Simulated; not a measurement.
B2O3:
```xyz
15
Lattice="4.3489 0.0000 0.0000 -2.1744 3.7663 0.0000 0.0000 0.0000 8.3706" Properties=species:S:1:pos:R:3 pbc="T T T"
B      2.0305     2.2656     6.4855
B      1.3715     0.6257     0.9051
B      3.1213     0.8749     3.6953
B      0.9468     2.8913     1.8851
B     -0.1439     1.5006     7.4656
B     -0.8029     3.1406     4.6753
O     -0.5549     2.0682     3.8528
O      0.6608     2.2516     6.6430
O     -0.1059     3.2127     1.0626
O      2.0686     0.5535     4.5179
O      1.6196     1.6981     1.7277
O      2.8352     1.5146     7.3081
O     -1.8284     3.1668     5.5804
O      0.3461     0.5994     0.0000
O      3.6567     0.0000     2.7902
```

Relaxed with PBEsol. Special points in fractions of this cell's reciprocal vectors: Γ (0.000, 0.000, 0.000); M (0.500, 0.000, 0.000); K (0.333, 0.333, 0.000); A (0.000, 0.000, 0.500); L (0.500, 0.000, 0.500); H (0.333, 0.333, 0.500).

List the band energies nearest the valence-band maximum at these points for PBEsol in a plane-wave PAW code.

In eV from the valence-band maximum; about four levels below and three above (degenerate sets whole), none deeper than 8.9 eV; points with the same levels are listed once.

| k | below | above |
|---|---|---|
| Γ | -0.50 -0.50 -0.30 -0.30 | 6.49 6.70 6.70 |
| M | -0.24 -0.20 -0.13 -0.05 | 6.80 7.87 8.32 |
| K | -0.36 -0.36 -0.12 -0.12 -0.11 | 7.37 7.37 8.52 |
| A | -0.52 -0.52 -0.25 -0.25 | 6.37 6.37 7.16 |
| L | -0.24 -0.12 -0.06 -0.05 | 6.74 7.92 8.52 |
| H | -0.40 -0.40 -0.31 -0.08 -0.08 | 7.09 8.01 8.01 |

Space group P3_121. The first step of the workflow began from a Materials Project structure, measured or hypothetical; the Crystallography Open Database files this formula in space group No. 152, but the cells were not matched. Whether it is the stable phase at ambient conditions was not checked. The cell was relaxed with PBEsol under the symmetry of its start; its stability against distortions is not shown here.

Potentials: the later of the program's two PAW sets.
